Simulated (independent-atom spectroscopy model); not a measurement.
Simulated ion backscattering from a thin film (Rutherford cross sections with L'Ecuyer screening, mean atomic weights, no energy loss or resonances); ideal resolution, and atoms about as light as the ion give no peak. Conditions: 0.1 MeV ¹H ions, scattering angle 170°.

Question: Which composition gives this spectrum?

```csv
energy (keV),relative intensity
84.8,3.2
91.5,19.6
95.1,100.0
```

In this model the signal per atom, relative to the largest, is 0.130 for the peak at 84.8, 0.392 for the peak at 91.5, 1.00 for the peak at 95.1.

A. Mg₂Sc₃Se₄
B. Mg₂Sc₃Se₂
C. MgSc₂Se₄
D. Mg₂Sc₃Se₃

Answer: C. Assignments: 84.8 Mg, 91.5 Sc, 95.1 Se. Intensity over signal per atom gives Mg 3.2/0.130 ≈ 25, Sc 19.6/0.392 ≈ 50, Se 100.0/1.00 ≈ 100, in the ratio 1 : 2 : 4.
